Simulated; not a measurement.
# AuCu3-type PaGa3

Computed with an electronic-structure code (plane waves, PAW, 420 eV cutoff): PBEsol, scalar-relativistic, collinear spin, Γ-centred 8×8×8 mesh, 0.05 eV Gaussian smearing; PAW files: the program's generated set soft_2.

```xyz
4
Lattice="4.2401 0.0000 0.0000 0.0000 4.2401 0.0000 0.0000 0.0000 4.2401" Properties=species:S:1:pos:R:3 pbc="T T T"
Pa    0.0000    0.0000    0.0000
Ga    0.0000    2.1201    2.1201
Ga    2.1201    2.1201    0.0000
Ga    2.1201    0.0000    2.1201
```

The structure was built from a prototype; whether the compound forms in it isn't claimed.

Magnetic state: non-magnetic, site spin moments none.

The cell above was scaled in volume, its shape and atoms being fixed by the lattice's symmetry. Energies are counted from the cell above.

Cell and atoms are those of this level's equilibrium.

```csv
V (Å³/atom),ΔE (meV/atom),P (GPa)
18.30,?,?
18.68,2.7,2.3
19.06,0.0,0.0
19.44,2.4,-2.0
19.82,9.4,-3.8
```

(1) Fill in the withheld row.

(2) What do the points give for the equilibrium volume, the bulk modulus and its pressure derivative (third-order Birch–Murnaghan)?

Answers:

(1) ΔE (meV/atom): 11.0, P (GPa): 4.8.

(2) V0 = 19.06 Å³/atom, B0 = 106 GPa, B0′ = 4.5.

B0·V0 = 106.4 GPa × 19.06 Å³ = 12.66 eV/atom sets the scale: near the minimum ΔE ≈ ½ B0 V0 x², with x = V/V0 − 1, and a pressure of 1.1 GPa squeezes the volume by about 1 %. At the ends of the curve: x = −4.0 % predicts 10.2 meV/atom and the run gives 11.0; x = +4.0 % predicts 10.1 meV/atom and the run gives 9.4. Compression costs more and expansion less than the parabola says, since the crystal stiffens as it shrinks; B0′ measures that.

These numbers lack spin–orbit coupling. The starting moments died out; a magnetic state reached from other starts isn't excluded. The run is a metal.

Run times: 5 of the runs behind this (inputs of 4 atoms) took 7.3 to 17 s of wall time each (median 8 s), on 4 threads (processor not recorded). The program was a development build.
